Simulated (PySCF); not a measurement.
**C2H8Sn (SMILES [CH3][SnH2][CH3]): values from several kinds of calculation**

**Molecular properties.** Dipole moment: 0.78 D (PBE/def2-TZVP, PySCF) [1]. Dipole moment: 0.74 D (PBE0/def2-TZVP, PySCF) [1]. Highest occupied level: -6.83 eV (PBE/def2-TZVP, PySCF) [1]. Highest occupied level: -7.99 eV (PBE0/def2-TZVP, PySCF) [1]. Mean static polarisability: 69.4 bohr³ (PBE/def2-TZVP, PySCF) [1]. Mean static polarisability: 67.4 bohr³ (PBE0/def2-TZVP, PySCF) [1]. Orbital gap: 6.56 eV (PBE/def2-TZVP, PySCF) [1]. Orbital gap: 8.46 eV (PBE0/def2-TZVP, PySCF) [1].

[1] gas phase, geometry B3LYP-D3(BJ)/def2-SVP.

Read each number with its level of theory.
